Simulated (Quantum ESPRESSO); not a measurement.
Field gradients of TlI from PBE PAW (JTH datasets; density from pw.x of a modified build of Quantum ESPRESSO, gradients reconstructed from it by a script), 20 Ha, k-mesh 5×5×4 through Γ:

```
TlI
1.0
    2.33774    -6.54408     0.00000
    2.33774     6.54408     0.00000
    0.00000     0.00000     5.24366
Tl I
2 2
Direct
  0.39154   0.60846   0.75000
  0.60846   0.39154   0.25000
  0.13601   0.86399   0.75000
  0.86399   0.13601   0.25000
```
The cell comes from the Materials Project (a computed structure). It is TlI in Cmcm; whether this form has been observed was not checked. Stability against distortions was not tested.

Vzz is the sum of three terms, each taken along its main axis: the smooth valence density, the ions (nucleus and frozen core) with the augmentation charges of all other spheres, and the all-electron minus smooth density in the atom's own sphere. The split hangs on the datasets.  Cores are frozen. Tl, I had no test against all-electron runs. Spin–orbit coupling is left out, a limit on Tl, I.

```tsv
site	smooth valence density	ions and other spheres	own sphere	Vzz (a.u.)
Tl (atoms 1, 2)	0.009	-0.009	___	___
I (atoms 3, 4)	0.001	0.001	___	___
```

Q: What belongs in the gaps?

A: 
- Tl (atoms 1, 2), own sphere: 0.266
- Tl (atoms 1, 2), Vzz (a.u.): 0.266
- I (atoms 3, 4), own sphere: 0.195
- I (atoms 3, 4), Vzz (a.u.): 0.197
